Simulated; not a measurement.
Molecular dynamics on a 1×1×1 supercell (4 atoms) of RbLuO₂ (R-3m), relaxed with r2SCAN. Forces come from r2SCAN in a PAW code: a Langevin thermostat at fixed volume, 1700 K, steps of 1.5 fs. Spin polarisation is off, nuclei are classical, and the run is far too short for thermal averages.

```yaml
crystal:
  lattice:
    - [1.7000178578, 0.9815057679, 6.4883168849]
    - [-1.7000178578, 0.9815057679, 6.4883168849]
    - [0.0, -1.9630115357, 6.4883168849]
  atoms:
    - { symbol: Rb, position: [0.0, 0.0, 0.0] }
    - { symbol: Lu, position: [0.5, 0.5, 0.5] }
    - { symbol: O, position: [0.2246099235, 0.2246099235, 0.2246099235] }
    - { symbol: O, position: [0.7753900765, 0.7753900765, 0.7753900765] }
kpoints:
  mp_grid: { grid: [4, 4, 4] }
hamiltonian:
  xc: r2scan
scf:
  occupations: { method: fermi_dirac, width: 0.146 }
md:
  ensemble: nvt_langevin
  temperature: 1700
  timestep: 1.5
  n_steps: 40
  initial_velocities: maxwell_boltzmann
  seed: 2758
```

Run as `dft run input.yaml --threads 4 --pin off --max-ram 3686MiB --backend cpu --events-out ev --progress --plain --runs-dir out`.

Problem. What wall time did it need on 4 threads of Arm Neoverse V1, on a shared host, and what peak of host memory did it reach?

Solution. About 2.8 min, with a peak of 0.54 GiB.

```tsv
step	t (fs)	T (K)	free energy F from step 0 (meV/atom)	kinetic energy (meV/atom)	largest force (eV/Å)
0	0	1275	0.0	164.8	0.00
1	1.5	1441	1.4	186.3	0.26
2	3	1374	5.5	177.6	0.52
3	4.5	1190	11.8	153.9	0.77
4	6	1092	19.9	141.2	0.99
5	7.5	986	29.6	127.4	1.23
6	9	1148	40.6	148.4	1.47
7	10.5	1026	52.7	132.6	1.70
8	12	1144	65.5	147.8	1.94
9	13.5	1118	79.0	144.5	2.17
10	15	1160	92.0	150.0	2.40
11	16.5	1102	102.1	142.4	2.59
12	18	1159	109.6	149.8	2.72
13	19.5	1223	115.8	158.1	2.81
14	21	1087	119.0	140.5	2.89
15	22.5	1242	120.0	160.6	2.96
16	24	1114	120.0	143.9	2.99
17	25.5	1102	117.1	142.5	2.96
18	27	1290	111.1	166.8	2.89
19	28.5	1161	103.9	150.1	2.80
20	30	1271	99.1	164.2	2.74
21	31.5	1374	96.9	177.6	2.69
22	33	1256	97.8	162.4	2.68
23	34.5	1267	102.0	163.8	2.68
24	36	1375	110.0	177.7	2.68
25	37.5	1357	121.7	175.5	2.71
26	39	1272	135.2	164.5	2.75
27	40.5	1001	149.4	129.4	2.80
28	42	720	163.0	93.1	2.85
29	43.5	786	175.5	101.6	2.94
30	45	560	185.4	72.4	3.00
31	46.5	512	192.3	66.2	3.02
32	48	582	199.1	75.2	3.03
33	49.5	504	205.6	65.2	3.04
34	51	599	209.6	77.4	3.06
35	52.5	596	210.3	77.1	3.08
36	54	711	207.7	91.9	3.08
37	55.5	709	204.9	91.7	3.10
38	57	650	202.9	84.0	3.13
39	58.5	560	199.6	72.4	3.16
40	60	692	194.4	89.5	3.12
```

The temperature starts at 1275 K, is lowest at step 33 (504 K, 49.5 fs) and ends at 692 K. The thermostat hasn't had time to restore it. The atoms start on their lattice sites with kinetic energy alone, so much of it first passes into potential energy. The first value is 3/4 of the setting, since velocities are drawn without the motion of the centre of mass and T is counted over all atoms. By the last step the atoms have moved 0.22 Å in the root mean square, the drift of the whole cell taken out, 0.29 Å at most.

Positions (Å) and forces (eV/Å) at step 40:
```
Rb  -0.206  -0.171   0.170     0.261   0.290  -2.173
Lu  -0.060  -0.004   9.597     0.794   0.412   2.992
O   -0.229   0.011   4.358     1.102   0.267  -1.045
O    0.173   0.074  14.964    -2.157  -0.969   0.226
```
